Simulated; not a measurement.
The relaxed structure here is a generated cell of GaCo: the first start was made by placing the elements on the sites of a structure type, and the end was not matched to a known phase here, so it may be hypothetical.

One starting cell of GaCo (a generated trial cell of GaCo in the CoSn-191 structure type) was relaxed twice with the program (plane waves, PAW, scalar-relativistic): with PBEsol at 420 eV and with PBE at 420 eV. The PBEsol result:

```cif
data_Co3Ga3
_chemical_formula_sum 'Co3 Ga3'
_space_group_name_H-M_alt 'P6/mmm'
_space_group_IT_number 191
_space_group_name_Hall '-P 6 2'
_cell_length_a 4.89657
_cell_length_b 4.89657
_cell_length_c 3.95799
_cell_angle_alpha 90.000
_cell_angle_beta 90.000
_cell_angle_gamma 120.000
loop_
_atom_site_label
_atom_site_type_symbol
_atom_site_symmetry_multiplicity
_atom_site_Wyckoff_symbol
_atom_site_fract_x
_atom_site_fract_y
_atom_site_fract_z
_atom_site_occupancy
Co1 Co 3 f 0.00000 0.50000 0.00000 1
Ga1 Ga 2 d 0.33333 0.66667 0.50000 1
Ga2 Ga 1 a 0.00000 0.00000 0.00000 1
```

```json
[
 {"quantity": "space group", "PBEsol": "P6/mmm", "PBE": "P6/mmm"},
 {"quantity": "volume (Å³/atom)", "PBEsol": "13.70", "PBE": "___"},
 {"quantity": "a (Å)", "PBEsol": "4.897", "PBE": "___"},
 {"quantity": "c (Å)", "PBEsol": "3.958", "PBE": "___"},
 {"quantity": "gap (eV, no spin-orbit coupling)", "PBEsol": "0.00", "PBE": "___"},
 {"quantity": "spin order", "PBEsol": "ferromagnetic", "PBE": "___"},
 {"quantity": "net moment (μB/atom)", "PBEsol": "0.35", "PBE": "___"}
]
```

Q: What does PBE give for the same quantities?

A: 
- volume (Å³/atom), PBE: 14.34
- a (Å), PBE: 4.964
- c (Å), PBE: 4.032
- gap (eV, no spin-orbit coupling), PBE: 0.00
- spin order, PBE: ferromagnetic
- net moment (μB/atom), PBE: 0.39

Both levels end in the same structure; PBE's volume is 4.7 % larger. Neither column is exact.

Spin states reached: ferromagnetic; spin orders were not searched systematically.

The run could not lose the symmetry of its start: the end is stationary, and may be a saddle point rather than a minimum.

All atoms sit on sites fixed by symmetry, so only the cell could relax.

The program is a code for electronic structure.
